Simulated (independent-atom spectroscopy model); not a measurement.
**X-ray reflectivity of Pd / SiC**

Model calculation of the specular X-ray reflectivity by Parratt recursion with Névot-Croce roughness and Henke factors; no beam divergence or background; θ is the grazing angle of incidence, not 2θ. Photon energy 17479.3 eV; layers from the top.

```
layer  density (g/cm³)  thickness (nm)  roughness of its top (nm)
   Pd            11.16            11.3                       0.81
  SiC             3.21       substrate                       0.47
```

(θ (°), log₁₀ R): (0.090, -0.01), (0.130, -0.02), (0.170, -0.06), (0.210, -0.24), (0.250, -1.15), (0.290, -1.91), (0.330, -1.57), (0.370, -2.06), (0.410, -4.11), (0.450, -2.75), (0.490, -2.61), (0.530, -3.05), (0.570, -4.56), (0.610, -3.72), (0.650, -3.47), (0.690, -3.76), (0.730, -4.55), (0.770, -4.61), (0.810, -4.28), (0.850, -4.41), (0.890, -4.87), (0.930, -5.19), (0.970, -5.04), (1.010, -5.08), (1.050, -5.35), (1.090, -5.64), (1.130, -5.71), (1.170, -5.75), (1.210, -5.91), (1.250, -6.14), (1.290, -6.29), (1.330, -6.39), (1.370, -6.53), (1.410, -6.71), (1.450, -6.88), (1.490, -7.02), (1.530, -7.17), (1.570, -7.33), (1.610, -7.50), (1.650, -7.66), (1.690, -7.82), (1.730, -7.98), (1.770, -8.16), (1.810, -8.33), (1.850, -8.50), (1.890, -8.67), (1.930, -8.85)

The reflectivity stays below one half from 0.25° on. Away from its ends the grid shows 5 minima deeper than 0.02 in log₁₀ R, and log₁₀ R is -8.8 at 1.93°.
